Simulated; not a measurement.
Values for one crystal, relaxed and computed with an electronic-structure code at the r²SCAN+D4 level (PAW); other levels are named.

| Property | Result |
|---|---|
| Volume per atom | 20.86 Å³ |
| Band gap | 1.53 eV (indirect) |
| Pressure derivative B′ | 12.0 |
| Conduction-band minimum | off the standard path, at k = (-0.104, 0.260, -0.438) in fractions of the reciprocal vectors |
| Smallest direct gap on the standard path | 1.59 eV |
| Formation energy from the elements (no fitted shifts) | -0.94 eV/atom |
| Bulk modulus (Birch–Murnaghan fit) | 198 kbar |

**Question.** Pick the material that matches.
A) NiI2, R-3m (Ni on 3a, I on 6c)
B) CoCl2, R-3m (Co on 3a, Cl on 6c)
C) Ga2O3, R-3m (Ga on 6c, O on 3a, O on 6c)
D) BeSnN2, R-3m (Be on 3a, Sn on 3b, N on 6c)

**Answer.** B, CoCl2, R-3m (Co on 3a, Cl on 6c)

The workflow started from a Materials Project entry (that database holds measured and hypothetical structures alike); the Crystallography Open Database files this formula in space group No. 166, but the cells were not matched. Its standing as an ambient phase is unchecked. The cell was relaxed with r²SCAN+D4 under the symmetry of its start; whether a distortion lowers the energy is not shown. The final state is ferromagnetic, chosen from 4 collinear starts compared on coarse meshes (ties went to the first, and starts can fall back to one state), not a proven ground state. Other orbital occupations within this spin state were not tried. No Hubbard U is applied. The references are the lowest solids computed at this level, not always the standard phases (solids in place of the gases).

Potentials: the earlier of the program's two PAW sets. The files were generated under PBE; for other functionals the program regenerates the frozen cores, and for LDA and PBEsol the local potential too.
